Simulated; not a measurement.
YGa₂:
```cif
data_Ga2Y
_chemical_formula_sum 'Ga2 Y1'
_space_group_name_H-M_alt 'P6/mmm'
_space_group_IT_number 191
_space_group_name_Hall '-P 6 2'
_cell_length_a 4.21524
_cell_length_b 4.21524
_cell_length_c 4.12095
_cell_angle_alpha 90.000
_cell_angle_beta 90.000
_cell_angle_gamma 120.000
loop_
_atom_site_label
_atom_site_type_symbol
_atom_site_symmetry_multiplicity
_atom_site_Wyckoff_symbol
_atom_site_fract_x
_atom_site_fract_y
_atom_site_fract_z
_atom_site_occupancy
Ga1 Ga 2 d 0.33333 0.66667 0.50000 1
Y1 Y 1 a 0.00000 0.00000 0.00000 1
```

Relaxed with PBE.

Problem. Which orbitals make up the states near the Fermi level in DFT-PBE with PAW potentials?

Solution. Within 0.5 eV of the Fermi level: Y 4d 61 %, Ga 4p 35 %. Projections are on Löwdin-orthogonalised atomic valence shells; empty p or d shells of many metals are not among them.

Problem. Tabulate the density of states.

Solution. States/eV per cell of 3 atoms, in 0.25 eV bins, energy from the Fermi level.

```tsv
E (eV)	total	Y 4d	Ga 4p	Ga 4s
-7.85	0.85	0.08	0.22	0.48
-7.60	0.94	0.11	0.26	0.52
-7.35	1.31	0.18	0.35	0.73
-7.10	0.69	0.10	0.19	0.37
-6.85	0.36	0.05	0.11	0.19
-6.60	0.11	0.02	0.03	0.05
-6.35	0.17	0.02	0.08	0.07
-6.10	0.69	0.09	0.28	0.28
-5.85	0.75	0.10	0.31	0.31
-5.60	0.77	0.10	0.33	0.31
-5.35	0.75	0.09	0.33	0.31
-5.10	0.60	0.08	0.26	0.24
-4.85	0.51	0.07	0.22	0.20
-4.60	0.45	0.07	0.20	0.17
-4.35	0.42	0.07	0.19	0.15
-4.10	0.47	0.07	0.23	0.14
-3.85	0.57	0.08	0.32	0.12
-3.60	0.71	0.10	0.43	0.12
-3.35	0.70	0.10	0.44	0.10
-3.10	0.80	0.11	0.52	0.10
-2.85	1.07	0.15	0.74	0.10
-2.60	1.51	0.23	1.07	0.10
-2.35	1.35	0.25	0.92	0.10
-2.10	1.43	0.30	0.98	0.08
-1.85	1.67	0.35	1.17	0.07
-1.60	1.76	0.38	1.25	0.05
-1.35	1.85	0.44	1.31	0.04
-1.10	1.91	0.60	1.22	0.02
-0.85	1.99	0.78	1.14	0.02
-0.60	2.14	1.02	1.05	0.02
-0.35	1.78	0.96	0.76	0.03
-0.10	1.27	0.79	0.43	0.03
0.15	1.16	0.77	0.34	0.02
0.40	1.04	0.72	0.28	0.02
0.65	0.89	0.63	0.22	0.02
0.90	0.63	0.45	0.15	0.02
1.15	0.28	0.18	0.07	0.02
1.40	0.86	0.48	0.20	0.13
1.65	1.95	1.04	0.45	0.34
1.90	2.28	1.20	0.54	0.39
2.15	2.00	1.12	0.43	0.32
2.40	1.87	1.16	0.34	0.24
2.65	2.33	1.54	0.38	0.24
2.90	2.42	1.52	0.37	0.27
3.15	2.84	1.78	0.42	0.29
3.40	3.62	2.48	0.49	0.28
3.65	4.14	2.99	0.59	0.23
3.90	4.19	2.84	0.59	0.27
4.15	2.84	1.67	0.46	0.28
4.40	2.02	0.95	0.43	0.27
4.65	1.88	0.80	0.52	0.29
```

The workflow started from an entry of the Crystallography Open Database (COD). Whether it is the stable phase at ambient conditions was not checked. Symmetry was held in the PBE relaxation; whether a distortion lowers the energy is not shown. The run is not spin-polarised. Spin–orbit coupling is left out wherever it is not named.

Potentials: the later of the program's two PAW sets.
